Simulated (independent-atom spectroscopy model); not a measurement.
# W₃N₄: X-ray fluorescence

Material: W₃N₄, density 14.411 g/cm³ (from a cell in the Crystallography Open Database). Calculated with the Sherman equation for a thick sample under monochromatic light: primary fluorescence only, ideal detector. Only a fixed set of main lines is modelled (Kα, Kβ; from Sc Lℓ, Lη, Lα, Lβ1-4,6,15, Lγ1-3; from Gd Mα and Mβ, which are rough), and Siegbahn partners within 80 eV are merged at their weighted mean. Lines under 1 keV or 0.3 % are left out.

Conditions: 8.048 keV photons, incidence 60°, take-off 40° from the surface.

```
energy (keV)  assignment  relative intensity  depth (μm)
       1.773     W Mα1,2               100.0        0.36
       1.834        W Mβ                22.7        0.25
```

The depth is the 1/e sampling depth of each line in this geometry.

No peak is listed for N: its lines are not excited, lie outside the range or fall under the cut.
